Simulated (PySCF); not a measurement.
A molecule has these computed properties:

```
Property                                                                                             Result
-----------------------------------------------------------------------------------------------  ----------
dipole moment (PBE/def2-TZVP, PySCF; gas phase, geometry B3LYP-D3(BJ)/def2-SVP)                      0.43 D
orbital gap (PBE/def2-TZVP, PySCF; gas phase, geometry B3LYP-D3(BJ)/def2-SVP)                       3.90 eV
dipole moment (r2SCAN/def2-TZVP, PySCF; gas phase, geometry B3LYP-D3(BJ)/def2-SVP)                   0.47 D
orbital gap (r2SCAN/def2-TZVP, PySCF; gas phase, geometry B3LYP-D3(BJ)/def2-SVP)                    4.36 eV
highest occupied level (PBE/def2-TZVP, PySCF; gas phase, geometry B3LYP-D3(BJ)/def2-SVP)           -4.53 eV
mean static polarisability (r2SCAN/def2-TZVP, PySCF; gas phase, geometry B3LYP-D3(BJ)/def2-SVP)  67.6 bohr³
highest occupied level (r2SCAN/def2-TZVP, PySCF; gas phase, geometry B3LYP-D3(BJ)/def2-SVP)        -4.75 eV
mean static polarisability (PBE/def2-TZVP, PySCF; gas phase, geometry B3LYP-D3(BJ)/def2-SVP)     68.9 bohr³
```

Identify it.
A. C3H7NOSi (SMILES C[C@@H](C#N)[SiH2]O)
B. C5H9N (SMILES CN1CC=CC1)
C. C2H4BNO2 (SMILES N#CCB(O)O)
D. C3H8O2Si (SMILES C=C[SiH](O)OC)

B, C5H9N (SMILES CN1CC=CC1). The others differ: C3H8O2Si (SMILES C=C[SiH](O)OC) has highest occupied level -6.98 eV (r2SCAN/def2-TZVP, PySCF; gas phase, geometry PBE0-D3(BJ)/def2-SVP) and highest occupied level -6.65 eV (PBE/def2-TZVP, PySCF; gas phase, geometry PBE0-D3(BJ)/def2-SVP); C3H7NOSi (SMILES C[C@@H](C#N)[SiH2]O) has orbital gap 6.23 eV (PBE/def2-TZVP, PySCF) and highest occupied level -7.20 eV (PBE/def2-TZVP, PySCF); C2H4BNO2 (SMILES N#CCB(O)O) has orbital gap 7.36 eV (PBE/def2-TZVP, PySCF) and orbital gap 7.95 eV (r2SCAN/def2-TZVP, PySCF).
